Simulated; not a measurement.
V2OS2:
```yaml
crystal:
  lattice:
    - [3.86659, 0.00000, 0.00000]
    - [0.00000, 3.86659, 0.00000]
    - [0.00000, 0.00000, 33.00000]
  atoms:
    - { symbol: O, position: [0.00000, 0.00000, 0.50000] }
    - { symbol: V, position: [0.50000, 0.00000, 0.50000] }
    - { symbol: V, position: [0.00000, 0.50000, 0.50000] }
    - { symbol: S, position: [0.50000, 0.50000, 0.54737] }
    - { symbol: S, position: [0.50000, 0.50000, 0.45263] }
```
The run is spin-polarised.
Free-standing layer in the xy plane with vacuum along z and no interaction between images.

Relaxed with r²SCAN+D4.

Q: All from DFT-r²SCAN+D4 with PAW potentials, unless another level is named. Give the net moment.

A: 0.00 μB per atom.

Q: Next, the Bader charges?

A: O -1.27, V +1.60, S -0.97 e.

Q: What about the magnetic order?

A: antiferromagnetic.

Space group P4/mmm (V2Se2O-type). The layer was typed in or built on a layer type; whether it exists free-standing was not checked. The cell was relaxed with r²SCAN+D4 under the symmetry of its start, as lowered by the spin order; its stability against distortions is not shown here. The final state is antiferromagnetic, chosen from 5 collinear starts compared on coarse meshes (ties went to the first, and starts can fall back to one state), not a proven ground state. Other orbital occupations within this spin state were not tried. No Hubbard U is applied.

Potentials: the later of the program's two PAW sets.
